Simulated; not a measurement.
Here is the system:

NaInSe2 (space group R-3m)

```yaml
crystal:
  lattice:
    - [1.98533, 1.14623, 6.96547]
    - [-1.98533, 1.14623, 6.96547]
    - [0.00000, -2.29246, 6.96547]
  atoms:
    - { symbol: Na, position: [0.50000, 0.50000, 0.50000] }
    - { symbol: In, position: [0.00000, 0.00000, 0.00000] }
    - { symbol: Se, position: [0.74032, 0.74032, 0.74032] }
    - { symbol: Se, position: [0.25968, 0.25968, 0.25968] }
```

The volume is varied about the relaxed value V₀ at fixed cell shape. The atoms relax within the cell's symmetry.

Method: PBEsol (plane waves to 420 eV, PAW, scalar-relativistic). k mesh 10×10×10 (Γ-centred), Fermi-Dirac smearing 0.05 eV. The energy includes the smearing's −TS. Stress and pressure are positive under compression. With the shape held, the modulus is that of even scaling; a crystal free to change shape is softer. NaInSe2 was relaxed with its symmetry unable to fall. ΔE is measured from the relaxed starting cell.

The scan covers V/V₀ from 0.900 to 1.100 in 9 points.

Question: What is ΔE at V/V₀ = 0.900?

Answer: 38.7 meV/atom.

Question: What pressure does the cell carry at V/V₀ = 0.900?

Answer: 5.75 GPa.

Question: What is ΔE at V/V₀ = 1.100?

Answer: 26.5 meV/atom.

(Under strain, the slope of the energy per volume gives the stress and its curvature an elastic modulus.)
